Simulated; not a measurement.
### Question
Each is relaxed and computed with DFT-LDA with PAW potentials. Which is the only one with a gap?
(A) AlV2C, P6_3/mmc (Al on 2c, V on 4f, C on 2a)
(B) AlClO, Pmmn (Al on 2b, Cl on 2a, O on 2a)
(C) Ti3AlC, anti-perovskite
(D) AlBW, Cmcm (Al on 4c, B on 4c, W on 4c)

### Answer
B, AlClO, Pmmn (Al on 2b, Cl on 2a, O on 2a). AlClO: gap 5.77 eV (indirect); AlV2C: metal; Ti3AlC: metal; AlBW: metal. Standing as an ambient phase not checked: AlClO, Pmmn (Al on 2b, Cl on 2a, O on 2a); Ti3AlC, anti-perovskite; AlBW, Cmcm (Al on 4c, B on 4c, W on 4c). Weakly bound layers, chains or molecules computed without a dispersion correction, so cells and soft constants are ill determined: AlClO, Pmmn (Al on 2b, Cl on 2a, O on 2a). All cells were relaxed under the symmetry of their starts (and spin orders); stability against distortions was not tested throughout. Rows with no word on spin ran without spin polarisation. Spin–orbit coupling is left out wherever it is not named.

Potentials: the later of the program's two PAW sets.
